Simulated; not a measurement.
Relaxed CsSnBr₃ (cubic perovskite):

```xyz
5
Lattice="5.8288 0.0000 0.0000 0.0000 5.8288 0.0000 0.0000 0.0000 5.8288" Properties=species:S:1:pos:R:3 pbc="T T T"
Cs     0.0000     0.0000     0.0000
Sn     2.9144     2.9144     2.9144
Br     0.0000     2.9144     2.9144
Br     2.9144     2.9144     0.0000
Br     2.9144     0.0000     2.9144
```

In this cell atom 5 (Br, nearest neighbour Sn at 2.914 Å; its periodic images, 5.8 Å or more away, move with it) is moved by u·(1.000, 0.000, 0.000) + v·(0.000, 0.000, 1.000); the rest is frozen.

Computed with r2SCAN (plane waves to 500 eV, PAW, scalar-relativistic). k mesh 5×5×5 (Γ-centred), Fermi-Dirac smearing 0.05 eV. The energy includes the smearing's −TS. On this mesh the relaxed cell isn't quite at rest: it carries a pressure of -0.1 GPa (compression positive) at the zero of the scan. CsSnBr3 was placed on the cubic-perovskite prototype, the structure that it takes at about room temperature and above. CsSnBr3 was relaxed with its symmetry unable to fall. ΔE is measured from the undisplaced structure. Axes are in Å.

| ΔE (meV/cell) | u = -0.730 | u = -0.487 | u = -0.243 | u = 0.000 | u = 0.243 | u = 0.487 | u = 0.730 |
|---|---|---|---|---|---|---|---|
| v = -0.730 | 514 | 299 | ___ | 156 | ___ | 299 | 514 |
| v = -0.487 | 299 | 156 | ___ | 62 | ___ | 156 | 299 |
| v = -0.243 | ___ | ___ | 31 | 14 | 31 | ___ | ___ |
| v = 0.000 | 156 | 62 | 14 | 0 | 14 | 62 | 156 |
| v = 0.243 | ___ | ___ | 31 | 14 | 31 | ___ | ___ |
| v = 0.487 | 299 | 156 | ___ | 62 | ___ | 156 | 299 |
| v = 0.730 | 514 | 299 | ___ | 156 | ___ | 299 | 514 |

**Question.** Complete the blanks.

**Answer.** 
- v = -0.730, u = -0.243: 189
- v = -0.730, u = 0.243: 189
- v = -0.487, u = -0.243: 84
- v = -0.487, u = 0.243: 84
- v = -0.243, u = -0.730: 189
- v = -0.243, u = -0.487: 84
- v = -0.243, u = 0.487: 84
- v = -0.243, u = 0.730: 189
- v = 0.243, u = -0.730: 189
- v = 0.243, u = -0.487: 84
- v = 0.243, u = 0.487: 84
- v = 0.243, u = 0.730: 189
- v = 0.487, u = -0.243: 84
- v = 0.487, u = 0.243: 84
- v = 0.730, u = -0.243: 189
- v = 0.730, u = 0.243: 189

(For displaced atoms, the force is minus the slope of the energy, and its curvature is a force constant, which sets phonon frequencies.)
